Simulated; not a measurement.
Geometry optimisation: input, command and trajectory.

```yaml
crystal:
  lattice:
    - [0.0, 0.0, -5.2664534216]
    - [-6.0405839677, 0.0, 0.0]
    - [3.0202919838, 5.2312991698, 0.0]
  atoms:
    - { symbol: Si, position: [0.4936142318, 0.3333333333, 0.1666666667] }
    - { symbol: Al, position: [0.4936142318, 0.8333333333, 0.1666666667] }
    - { symbol: Si, position: [0.4936142318, 0.3333333333, 0.6666666667] }
    - { symbol: Si, position: [0.4936142318, 0.8333333333, 0.6666666667] }
    - { symbol: Al, position: [-0.0063857682, 0.6666666667, 0.3333333333] }
    - { symbol: Al, position: [-0.0063857682, 0.1666666667, 0.3333333333] }
    - { symbol: Al, position: [-0.0063857682, 0.6666666667, 0.8333333333] }
    - { symbol: Al, position: [-0.0063857682, 0.1666666667, 0.8333333333] }
    - { symbol: "N", position: [0.1263857682, 0.3333333333, 0.1666666667] }
    - { symbol: "N", position: [0.1263857682, 0.8333333333, 0.1666666667] }
    - { symbol: "N", position: [0.1263857682, 0.3333333333, 0.6666666667] }
    - { symbol: "N", position: [0.1263857682, 0.8333333333, 0.6666666667] }
    - { symbol: "N", position: [0.6263857682, 0.6666666667, 0.3333333333] }
    - { symbol: "N", position: [0.6263857682, 0.1666666667, 0.3333333333] }
    - { symbol: "N", position: [0.6263857682, 0.6666666667, 0.8333333333] }
    - { symbol: "N", position: [0.6263857682, 0.1666666667, 0.8333333333] }
basis:
  ecutwfc: 420
kpoints:
  mp_grid: { grid: [8, 6, 6] }
hamiltonian:
  xc: pbe
scf:
  occupations: { method: gaussian, width: 0.1 }
output:
  forces: true
  stress: true
  eigenvalues: true
relax:
  adjacent_minimum: "off"
  f_tol: 0.015
  max_steps: 60
  cell: { stress_tol: 0.15 }
```

```bash
dft run input.yaml --threads 2 --pin off --max-ram 5120MiB --backend cpu --events-out ev --progress --plain --runs-dir out
```

Level of theory: DFT PBE, scalar-relativistic, plane waves, PAW.

Of 20 frames 10 are shown, positions in Å and forces in eV/Å; the SCF threshold varies from step to step. Steps run on the plane waves of an earlier cell, with a Pulay correction in the pressure. The basis is chosen afresh for the last frame, the zero of the energies, and at times for earlier ones too; energy and pressure can step there, also at an unchanged geometry. Where two frames share a geometry here, they differ by under 2 meV/atom and 0.3 GPa. The mark taken_back stands on steps that the optimiser undid.

```xyz
16
Lattice="0.0000 0.0000 -5.2665 -6.0406 0.0000 0.0000 3.0203 5.2313 0.0000" Properties=species:S:1:pos:R:3:forces:R:3 pbc="T T T" step=1 free_energy_over_end_meV_per_atom=62.57 pressure_GPa=0.97
Si   -1.5101    0.8719   -2.5996    0.0000    0.4159    0.9534
Al   -4.5304    0.8719   -2.5996    0.0000    0.0000    1.4002
Si    0.0000    3.4875   -2.5996   -0.3601   -0.2079    0.9534
Si   -3.0203    3.4875   -2.5996    0.3601   -0.2079    0.9534
Al   -3.0203    1.7438    0.0336   -0.4287   -0.2475   -0.4885
Al    0.0000    1.7438    0.0336    0.4287   -0.2475   -0.4885
Al   -1.5101    4.3594    0.0336    0.0000    0.4950   -0.4885
Al    1.5101    4.3594    0.0336    0.0000    0.0000   -0.4667
N    -1.5101    0.8719   -0.6656    0.0000    0.0971   -1.3562
N    -4.5304    0.8719   -0.6656    0.0000    0.0000   -0.1144
N     0.0000    3.4875   -0.6656   -0.0841   -0.0486   -1.3562
N    -3.0203    3.4875   -0.6656    0.0841   -0.0486   -1.3562
N    -3.0203    1.7438   -3.2988    1.2341    0.7125    0.3932
N     0.0000    1.7438   -3.2988   -1.2341    0.7125    0.3932
N    -1.5101    4.3594   -3.2988    0.0000   -1.4250    0.3932
N     1.5101    4.3594   -3.2988    0.0000    0.0000    0.6753
16
Lattice="0.0000 0.0000 -5.0496 -6.1731 0.0000 0.0000 3.0866 5.3461 0.0000" Properties=species:S:1:pos:R:3:forces:R:3 pbc="T T T" step=3 free_energy_over_end_meV_per_atom=17.14 pressure_GPa=1.83
Si   -1.5433    0.8934   -2.4812    0.0000   -0.3102   -0.5268
Al   -4.6299    0.8910   -2.4871    0.0000    0.0000   -0.0925
Si   -0.0021    3.5629   -2.4812    0.2687    0.1551   -0.5268
Si   -3.0845    3.5629   -2.4812   -0.2687    0.1551   -0.5268
Al   -3.0946    1.7774   -0.0044   -0.0003   -0.0002    0.3277
Al    0.0080    1.7774   -0.0044    0.0003   -0.0002    0.3277
Al   -1.5433    4.4644   -0.0044    0.0000    0.0003    0.3277
Al    1.5433    4.4551   -0.0083    0.0000    0.0000    0.4096
N    -1.5433    0.9018   -0.7128    0.0000    0.0604    0.1579
N    -4.6299    0.8910   -0.6086    0.0000    0.0000    0.1030
N    -0.0093    3.5587   -0.7128   -0.0523   -0.0302    0.1579
N    -3.0772    3.5587   -0.7128    0.0523   -0.0302    0.1579
N    -3.0093    1.8267   -3.0924   -0.0741   -0.0428   -0.0807
N    -0.0773    1.8267   -3.0924    0.0741   -0.0428   -0.0807
N    -1.5433    4.3658   -3.0924    0.0000    0.0855   -0.0807
N     1.5433    4.4551   -3.0696    0.0000    0.0000   -0.0542
16
Lattice="0.0000 0.0000 -5.1052 -6.1729 0.0000 0.0000 3.0865 5.3459 0.0000" Properties=species:S:1:pos:R:3:forces:R:3 pbc="T T T" step=5 free_energy_over_end_meV_per_atom=13.79 pressure_GPa=-0.59
Si   -1.5432    0.8688   -2.5303    0.0000    0.0112   -0.0168
Al   -4.6297    0.8910   -2.4749    0.0000    0.0000    0.0774
Si    0.0193    3.5751   -2.5303   -0.0097   -0.0056   -0.0168
Si   -3.1057    3.5751   -2.5303    0.0097   -0.0056   -0.0168
Al   -3.0853    1.7826    0.0167    0.0626    0.0362    0.0388
Al   -0.0011    1.7826    0.0167   -0.0626    0.0362    0.0388
Al   -1.5432    4.4536    0.0167    0.0000   -0.0723    0.0388
Al    1.5432    4.4549   -0.0090    0.0000    0.0000   -0.1424
N    -1.5432    0.9073   -0.7385    0.0000   -0.1145    0.0768
N    -4.6297    0.8910   -0.5765    0.0000    0.0000    0.0383
N    -0.0141    3.5558   -0.7385    0.0991    0.0572    0.0768
N    -3.0724    3.5558   -0.7385   -0.0991    0.0572    0.0768
N    -3.0110    1.8255   -3.1212   -0.1336   -0.0771   -0.0786
N    -0.0755    1.8255   -3.1212    0.1336   -0.0771   -0.0786
N    -1.5432    4.3678   -3.1212    0.0000    0.1543   -0.0786
N     1.5432    4.4549   -3.1414    0.0000    0.0000   -0.0336
16
Lattice="0.0000 0.0000 -5.0985 -6.1642 0.0000 0.0000 3.0821 5.3384 0.0000" Properties=species:S:1:pos:R:3:forces:R:3 pbc="T T T" step=7 free_energy_over_end_meV_per_atom=12.73 pressure_GPa=-0.02
Si   -1.5411    0.8581   -2.5363    0.0000    0.0954    0.0014
Al   -4.6232    0.8897   -2.4369    0.0000    0.0000   -0.0219
Si    0.0274    3.5747   -2.5363   -0.0826   -0.0477    0.0014
Si   -3.1095    3.5747   -2.5363    0.0826   -0.0477    0.0014
Al   -3.0671    1.7881    0.0265    0.0307    0.0177    0.0123
Al   -0.0150    1.7881    0.0265   -0.0307    0.0177    0.0123
Al   -1.5411    4.4313    0.0265    0.0000   -0.0354    0.0123
Al    1.5411    4.4486   -0.0434    0.0000    0.0000   -0.0707
N    -1.5411    0.8982   -0.7417    0.0000   -0.0059   -0.0047
N    -4.6232    0.8897   -0.5385    0.0000    0.0000    0.0283
N    -0.0073    3.5547   -0.7417    0.0051    0.0030   -0.0047
N    -3.0748    3.5547   -0.7417   -0.0051    0.0030   -0.0047
N    -3.0171    1.8170   -3.1117    0.0032    0.0018    0.0416
N    -0.0650    1.8170   -3.1117   -0.0032    0.0018    0.0416
N    -1.5411    4.3736   -3.1117    0.0000   -0.0037    0.0416
N     1.5411    4.4486   -3.1800    0.0000    0.0000   -0.0875
16
Lattice="0.0000 0.0000 -5.1944 -6.0876 0.0000 0.0000 3.0438 5.2720 0.0000" Properties=species:S:1:pos:R:3:forces:R:3 pbc="T T T" step=9 free_energy_over_end_meV_per_atom=19.12 pressure_GPa=0.14 taken_back
Si   -1.5219    0.8371   -2.6167    0.0000    0.3377    0.0695
Al   -4.5657    0.8787   -2.2702    0.0000    0.0000   -0.1272
Si    0.0360    3.5355   -2.6167   -0.2925   -0.1689    0.0695
Si   -3.0799    3.5355   -2.6167    0.2925   -0.1689    0.0695
Al   -2.9171    1.8305    0.1098   -0.2418   -0.1396   -0.2073
Al   -0.1267    1.8305    0.1098    0.2418   -0.1396   -0.2073
Al   -1.5219    4.2470    0.1098    0.0000    0.2793   -0.2073
Al    1.5219    4.3934   -0.3245    0.0000    0.0000    0.8513
N    -1.5219    0.8667   -0.8375    0.0000    0.3416   -0.3270
N    -4.5657    0.8787   -0.3315    0.0000    0.0000   -0.7572
N     0.0104    3.5207   -0.8375   -0.2958   -0.1708   -0.3270
N    -3.0542    3.5207   -0.8375    0.2958   -0.1708   -0.3270
N    -3.0222    1.7698   -3.0804   -0.0382   -0.0220    0.0751
N    -0.0216    1.7698   -3.0804    0.0382   -0.0220    0.0751
N    -1.5219    4.3685   -3.0804    0.0000    0.0441    0.0751
N     1.5219    4.3934   -3.5640    0.0000    0.0000    1.2023
16
Lattice="0.0000 0.0000 -5.3126 -6.0349 0.0000 0.0000 3.0174 5.2264 0.0000" Properties=species:S:1:pos:R:3:forces:R:3 pbc="T T T" step=12 free_energy_over_end_meV_per_atom=7.87 pressure_GPa=-0.11 taken_back
Si   -1.5087    0.8715   -2.6631    0.0000   -0.0842   -0.4080
Al   -4.5262    0.8711   -2.3142    0.0000    0.0000    0.1631
Si   -0.0003    3.4840   -2.6631    0.0729    0.0421   -0.4080
Si   -3.0171    3.4840   -2.6631   -0.0729    0.0421   -0.4080
Al   -2.8625    1.8316    0.0891   -0.3356   -0.1938   -0.0611
Al   -0.1550    1.8316    0.0891    0.3356   -0.1938   -0.0611
Al   -1.5087    4.1763    0.0891    0.0000    0.3876   -0.0611
Al    1.5087    4.3553   -0.2456    0.0000    0.0000    0.3898
N    -1.5087    0.8427   -0.9169    0.0000   -0.1606    0.0818
N    -4.5262    0.8711   -0.3945    0.0000    0.0000    0.1085
N     0.0246    3.4984   -0.9169    0.1391    0.0803    0.0818
N    -3.0420    3.4984   -0.9169   -0.1391    0.0803    0.0818
N    -3.0169    1.7424   -3.1285    0.1470    0.0849   -0.1706
N    -0.0006    1.7424   -3.1285   -0.1470    0.0849   -0.1706
N    -1.5087    4.3546   -3.1285    0.0000   -0.1697   -0.1706
N     1.5087    4.3553   -3.5382    0.0000    0.0000    1.0125
16
Lattice="0.0000 0.0000 -5.2512 -6.0532 0.0000 0.0000 3.0266 5.2422 0.0000" Properties=species:S:1:pos:R:3:forces:R:3 pbc="T T T" step=14 free_energy_over_end_meV_per_atom=3.34 pressure_GPa=0.92 taken_back
Si   -1.5133    0.8848   -2.6622    0.0000    0.0100   -0.0927
Al   -4.5399    0.8737   -2.2694    0.0000    0.0000   -0.0036
Si   -0.0096    3.4893   -2.6622   -0.0087   -0.0050   -0.0927
Si   -3.0170    3.4893   -2.6622    0.0087   -0.0050   -0.0927
Al   -2.8630    1.8419    0.0699   -0.2655   -0.1533   -0.0837
Al   -0.1636    1.8419    0.0699    0.2655   -0.1533   -0.0837
Al   -1.5133    4.1796    0.0699    0.0000    0.3066   -0.0837
Al    1.5133    4.3685   -0.1675    0.0000    0.0000   -0.1712
N    -1.5133    0.8068   -0.9308    0.0000    0.3006    0.4534
N    -4.5399    0.8737   -0.3628    0.0000    0.0000   -0.1817
N     0.0580    3.5283   -0.9308   -0.2603   -0.1503    0.4534
N    -3.0845    3.5283   -0.9308    0.2603   -0.1503    0.4534
N    -3.0332    1.7436   -3.0948    0.0601    0.0347   -0.1044
N     0.0066    1.7436   -3.0948   -0.0601    0.0347   -0.1044
N    -1.5133    4.3762   -3.0948    0.0000   -0.0694   -0.1044
N     1.5133    4.3685   -3.3923    0.0000    0.0000   -0.1619
16
Lattice="0.0000 0.0000 -5.2295 -6.0897 0.0000 0.0000 3.0449 5.2738 0.0000" Properties=species:S:1:pos:R:3:forces:R:3 pbc="T T T" step=16 free_energy_over_end_meV_per_atom=0.75 pressure_GPa=-0.41
Si   -1.5224    0.8890   -2.6498    0.0000    0.0152   -0.0629
Al   -4.5673    0.8790   -2.2759    0.0000    0.0000   -0.1795
Si   -0.0087    3.5109   -2.6498   -0.0132   -0.0076   -0.0629
Si   -3.0361    3.5109   -2.6498    0.0132   -0.0076   -0.0629
Al   -2.8997    1.8418    0.0624   -0.0419   -0.0242    0.1071
Al   -0.1452    1.8418    0.0624    0.0419   -0.0242    0.1071
Al   -1.5224    4.2272    0.0624    0.0000    0.0484    0.1071
Al    1.5224    4.3949   -0.1811    0.0000    0.0000   -0.0291
N    -1.5224    0.8318   -0.9019    0.0000   -0.0430    0.1267
N    -4.5673    0.8790   -0.3779    0.0000    0.0000   -0.0486
N     0.0409    3.5395   -0.9019    0.0373    0.0215    0.1267
N    -3.0857    3.5395   -0.9019   -0.0373    0.0215    0.1267
N    -3.0470    1.7567   -3.0844    0.0114    0.0066   -0.0510
N     0.0022    1.7567   -3.0844   -0.0114    0.0066   -0.0510
N    -1.5224    4.3974   -3.0844    0.0000   -0.0132   -0.0510
N     1.5224    4.3949   -3.3821    0.0000    0.0000   -0.1026
16
Lattice="0.0000 0.0000 -5.2271 -6.0786 0.0000 0.0000 3.0393 5.2642 0.0000" Properties=species:S:1:pos:R:3:forces:R:3 pbc="T T T" step=18 free_energy_over_end_meV_per_atom=0.23 pressure_GPa=0.19
Si   -1.5196    0.8834   -2.6441    0.0000    0.0072   -0.0192
Al   -4.5589    0.8774   -2.2901    0.0000    0.0000    0.0017
Si   -0.0053    3.5064   -2.6441   -0.0062   -0.0036   -0.0192
Si   -3.0340    3.5064   -2.6441    0.0062   -0.0036   -0.0192
Al   -2.8997    1.8353    0.0708    0.0067    0.0038    0.0164
Al   -0.1396    1.8353    0.0708   -0.0067    0.0038    0.0164
Al   -1.5196    4.2257    0.0708    0.0000   -0.0077    0.0164
Al    1.5196    4.3868   -0.1847    0.0000    0.0000    0.0141
N    -1.5196    0.8334   -0.8924    0.0000   -0.0089   -0.0133
N    -4.5589    0.8774   -0.3844    0.0000    0.0000   -0.0539
N     0.0381    3.5314   -0.8924    0.0077    0.0045   -0.0133
N    -3.0774    3.5314   -0.8924   -0.0077    0.0045   -0.0133
N    -3.0386    1.7551   -3.0916    0.0045    0.0026    0.0152
N    -0.0007    1.7551   -3.0916   -0.0045    0.0026    0.0152
N    -1.5196    4.3860   -3.0916    0.0000   -0.0052    0.0152
N     1.5196    4.3868   -3.3954    0.0000    0.0000    0.0407
16
Lattice="0.0000 0.0000 -5.2312 -6.0802 0.0000 0.0000 3.0401 5.2656 0.0000" Properties=species:S:1:pos:R:3:forces:R:3 pbc="T T T" step=20 free_energy_over_end_meV_per_atom=0.00 pressure_GPa=-0.01
Si   -1.5200    0.8843   -2.6467    0.0000    0.0011    0.0049
Al   -4.5601    0.8776   -2.2919    0.0000    0.0000    0.0022
Si   -0.0058    3.5070   -2.6467   -0.0010   -0.0006    0.0049
Si   -3.0342    3.5070   -2.6467    0.0010   -0.0006    0.0049
Al   -2.8997    1.8362    0.0706   -0.0004   -0.0002   -0.0026
Al   -0.1404    1.8362    0.0706    0.0004   -0.0002   -0.0026
Al   -1.5200    4.2259    0.0706    0.0000    0.0005   -0.0026
Al    1.5200    4.3880   -0.1831    0.0000    0.0000   -0.0055
N    -1.5200    0.8326   -0.8946    0.0000    0.0010    0.0006
N    -4.5601    0.8776   -0.3877    0.0000    0.0000   -0.0017
N     0.0390    3.5329   -0.8946   -0.0008   -0.0005    0.0006
N    -3.0790    3.5329   -0.8946    0.0008   -0.0005    0.0006
N    -3.0394    1.7556   -3.0926   -0.0032   -0.0019   -0.0026
N    -0.0007    1.7556   -3.0926    0.0032   -0.0019   -0.0026
N    -1.5200    4.3872   -3.0926    0.0000    0.0037   -0.0026
N     1.5200    4.3880   -3.3942    0.0000    0.0000    0.0039
```

It took 12 min on 2 threads of Intel(R) Xeon(R) Processor @ 2.50GHz (Skylake/Cascade Lake) (shared host), peak memory 0.64 GiB.